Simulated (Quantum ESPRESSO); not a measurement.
**TeO2: field gradients at the nuclei**

```
CELL_PARAMETERS angstrom
      5.41754     0.00000     0.00000
      0.00000     5.62680     0.00000
      0.00000     0.00000    12.31044
ATOMIC_POSITIONS crystal
  Te 0.52298 0.12026 0.38355
  Te 0.47702 0.87974 0.61645
  Te 0.97702 0.87974 0.88355
  Te 0.02298 0.12026 0.11645
  Te 0.02298 0.37974 0.61645
  Te 0.97702 0.62026 0.38355
  Te 0.47702 0.62026 0.11645
  Te 0.52298 0.37974 0.88355
  O  0.72067 0.41193 0.33484
  O  0.27933 0.58807 0.66516
  O  0.77933 0.58807 0.83484
  O  0.22067 0.41193 0.16516
  O  0.22067 0.08807 0.66516
  O  0.77933 0.91193 0.33484
  O  0.27933 0.91193 0.16516
  O  0.72067 0.08807 0.83484
  O  0.35838 0.66605 0.97254
  O  0.64162 0.33395 0.02746
  O  0.14162 0.33395 0.47254
  O  0.85838 0.66605 0.52746
  O  0.85838 0.83395 0.02746
  O  0.14162 0.16605 0.97254
  O  0.64162 0.16605 0.52746
  O  0.35838 0.83395 0.47254
```
The geometry is a computed Materials Project entry, not a measured one. It is TeO2 in Pbca; whether this form has been observed was not checked. Stability against distortions was not tested. Forces on the atoms reach 1.72 eV/Å at this level.

Convention: |Vzz| is the largest principal value, η_Q = (Vxx − Vyy)/Vzz, |C_Q| = |eQVzz/h|. Cores are frozen. Against all-electron runs on small test molecules, this scheme's |Vzz| missed by −2 to +6 % on O. Te had no test against all-electron runs. Spin–orbit coupling is left out, a limit on Te.

Quadrupole moments taken as inputs (sizes, barn, from the tables of PySCF and pymatgen): ¹⁷O 0.0256.

**Question.** What do the calculations give at each independent site (field gradients by the PAW reconstruction of the field gradient on a scalar-relativistic PBE ground state (a modified build of Quantum ESPRESSO, JTH datasets), 22.5 Ha, k-mesh 4×4×2 through Γ)?

**Answer.** 
```tsv
site	site symmetry	Vzz (10²¹ V/m²)	η_Q	∣C_Q∣ (MHz)
Te (atoms 1, 2, 3, 4, 5, 6, …)	1	-47.08	0.26	–
O1 (atoms 9, 10, 11, 12, 13, 14, …)	1	13.38	0.30	8.28 (¹⁷O)
O2 (atoms 17, 18, 19, 20, 21, 22, …)	1	11.74	0.81	7.27 (¹⁷O)
```
